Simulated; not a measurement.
The relaxed structure here is a generated cell of Mg: the first start was made by placing the elements on the sites of a structure type, and the end was not matched to a known phase here, so it may be hypothetical. Known forms of Mg include space group No. 194.

A relaxed structure of Mg. Computed with PBEsol (plane waves to 420 eV, PAW, scalar-relativistic).

```xyz
1
Lattice="0.0000 2.2465 2.2465 2.2465 0.0000 2.2465 2.2465 2.2465 0.0000" Properties=species:S:1:pos:R:3 pbc="T T T"
Mg     2.2465     2.2465     2.2465
```

Q: Find the space group and the Wyckoff positions (tolerance 0.01 Å).

A: Space group Fm-3m (No. 225); a = b = c = 4.4930 Å, α = β = γ = 90.00°

| atom | site | symmetry | x | y | z |
|---|---|---|---|---|---|
| Mg | 4b | m-3m | 0.5000 | 0.5000 | 0.5000 |

This is the fcc (Cu type).

Q: Give the shortest distances between elements (the closest pairs, up to four, under 3.6 Å).

A: Mg–Mg 3.18 Å.

| Property | Value |
|---|---|
| Volume per atom | 22.68 Å³ |
| Band gap | zero (metallic) |
| Density of states at the Fermi level | about 0.43 states/eV/atom (0.05 eV Fermi–Dirac broadening, 18×18×18 k-mesh) |

No spin polarisation in the result.

It was reached from a disturbed copy of a Pm-3m (No. 221) cell (simple cubic type), against which it lies -0.38 eV/atom.
